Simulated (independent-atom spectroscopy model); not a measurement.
# X-ray fluorescence of MgNiGe

Material: MgNiGe, density 5.647 g/cm³ (from a cell in the Crystallography Open Database). Calculated with the Sherman equation for a thick sample under monochromatic light: primary fluorescence only, ideal detector. Only a fixed set of main lines is modelled (Kα, Kβ; from Sc Lℓ, Lη, Lα, Lβ1-4,6,15, Lγ1-3; from Gd Mα and Mβ, which are rough), and Siegbahn partners within 80 eV are merged at their weighted mean. Lines under 1 keV or 0.3 % are left out.

Conditions: 15 keV photons, incidence 45°, take-off 45° from the surface.

```
energy (keV)  assignment  relative intensity  depth (μm)
       7.472    Ni Kα1,2                61.4         9.0
       8.265    Ni Kβ1,3                 9.5          10
       9.876    Ge Kα1,2               100.0         7.2
      10.980    Ge Kβ1,3                16.7         8.4
      11.101      Ge Kβ2                0.37         8.6
```

The depth is the 1/e sampling depth of each line in this geometry.

Q: How do the shares of the listed intensity compare with the atomic fractions?

A: Ge: 62.3 % of the intensity, 33.3 % of the atoms; Ni: 37.7 % of the intensity, 33.3 % of the atoms. Excitation, fluorescence yield and absorption in the matrix differ from line to line. No peak is listed for Mg (not excited, outside the range or under the cut).
